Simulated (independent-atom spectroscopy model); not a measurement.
Angle-resolved photoemission from 0.41 nm IrO₂ on SiC

Calculated: angle-resolved photoelectron peak ratio of a uniform film on a substrate, with effective attenuation lengths from TPP-2M inelastic mean free paths (nominal band gaps) corrected for elastic scattering by the single-scattering albedo, Dirac-Hartree-Slater cross sections, magic-angle geometry in the dipole approximation. Angles are from the surface normal. Film IrO₂ (11.48 g/cm³) on SiC (3.21 g/cm³), photon energy 9251.7 eV, peaks Ir 3p3/2 (film) and Si 1s (substrate).

Attenuation lengths: 5.78 nm for the film peak in the film, 6.32 nm for the substrate peak in the film and 11.2 nm in the substrate.

The ratio is R = R∞·[1 − exp(−d/(L_f cos θ))]/exp(−d/(L_s cos θ)), with L_f and L_s the first two lengths and R∞ = 1.824 the ratio of the bulk signals, which holds the third.

| emission angle (°) | film/substrate ratio |
| --- | --- |
| 0 | 0.133 |
| 10 | 0.135 |
| 20 | 0.142 |
| 30 | 0.155 |
| 40 | 0.176 |
| 45 | 0.191 |
| 50 | 0.211 |
| 55 | 0.238 |
